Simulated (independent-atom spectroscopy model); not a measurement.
Simulated without chemical shifts from Dirac-Slater cross sections, dipole angular factors and TPP-2M paths; analyser transmission is flat. The TPP-2M gap parameter is set to 0, which shortens the paths if the solid is an insulator. Listed are full shells bound by more than 14 eV, with kinetic energy above 150 eV and area above 1 % of the strongest (a doublet is listed only if both partners pass the cuts on binding and kinetic energy, and then whole if its stronger partner passes 1 %); Auger lines and the 2s levels of N, O and F are left out, and shallow levels are bands in real solids. Conditions: photon energy 1253.6 eV, 54.7° between source and analyser; density 5.541 g/cm³.

Problem. Which composition gives this spectrum?

```tsv
binding energy (eV)	relative intensity
42.2	22.7
54.6	58.5
55.5	40.1
74.1	10.2
75.1	7.5
77.3	3.9
88.6	8.4
91.4	4.4
122.5	3.9
139.8	4.2
160.7	100.0
166.5	51.3
229.6	42.7
574.1	99.1
583.8	50.6
696.0	38.0
932.7	31.3
952.3	15.5
1021.8	29.2
1044.9	14.1
1096.7	6.0
```

In this model the signal per atom, relative to the largest, is 0.791 for the peak at 574.1, 0.399 for the peak at 160.7, 1.00 for the peak at 932.7, 0.933 for the peak at 1021.8.

A. Zn₂Cr₃CuSe₆
B. ZnCr₄CuSe₈
C. ZnCr₈Cu₃Se₁₆
D. Zn₂Cr₃CuSe₁₆

Solution. B. Assignments: 42.2 Cr 3p, 54.6 Se 3d5/2, 55.5 Se 3d3/2, 74.1 Cr 3s, 75.1 Cu 3p3/2, 77.3 Cu 3p1/2, 88.6 Zn 3p3/2, 91.4 Zn 3p1/2, 122.5 Cu 3s, 139.8 Zn 3s, 160.7 Se 3p3/2, 166.5 Se 3p1/2, 229.6 Se 3s, 574.1 Cr 2p3/2, 583.8 Cr 2p1/2, 696.0 Cr 2s, 932.7 Cu 2p3/2, 952.3 Cu 2p1/2, 1021.8 Zn 2p3/2, 1044.9 Zn 2p1/2, 1096.7 Cu 2s. Intensity over signal per atom gives Cr 99.1/0.791 ≈ 130, Se 100.0/0.399 ≈ 250, Cu 31.3/1.00 ≈ 31, Zn 29.2/0.933 ≈ 31, in the ratio 4 : 8 : 1 : 1.
